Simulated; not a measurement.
# Property card for two-dimensional V$_{2}$NTe$_{2}$

V2NTe2:
```
CELL_PARAMETERS angstrom
      3.25913     0.00000     0.00000
     -1.62956     2.82249     0.00000
      0.00000     0.00000    38.00000
ATOMIC_POSITIONS crystal
  Te 0.33333 0.66667 0.42277
  V  0.66667 0.33333 0.47569
  N  0.00000 0.00000 0.50000
  V  0.33333 0.66667 0.52431
  Te 0.66667 0.33333 0.57723
```
The layer is periodic in x and y and isolated along z.

Method: DFT-PBE with PAW potentials. Lattice and atoms are relaxed at this level; other levels are named.

Structure:

```yaml
In-plane lattice: a = 3.259 Å
distance_between_the_outermost_nuclei: 5.87 Å
```

Electronic structure:

```yaml
electronic_character: metallic
work_function: 4.07 eV
Gap with spin–orbit coupling: none
```

Phonons:

```yaml
highest_zone_centre_frequency: 495 cm⁻¹
Dynamical stability at Γ: no clearly imaginary mode
```

Space group P-3m1 (M2XT2 MXene (fcc sites)-type). The layer was typed in or built on a layer type; whether it exists free-standing was not checked. Symmetry was held in the PBE relaxation. The workflow began spin-polarised and lost its moments. As this level gives no gap, phonon frequencies hold no LO–TO term and depend on the k-mesh and smearing (Fermi–Dirac, 0.1 eV here). Scalar-relativistic: spin–orbit coupling is off unless named, which matters more the heavier the elements.

Potentials: the later of the program's two PAW sets.
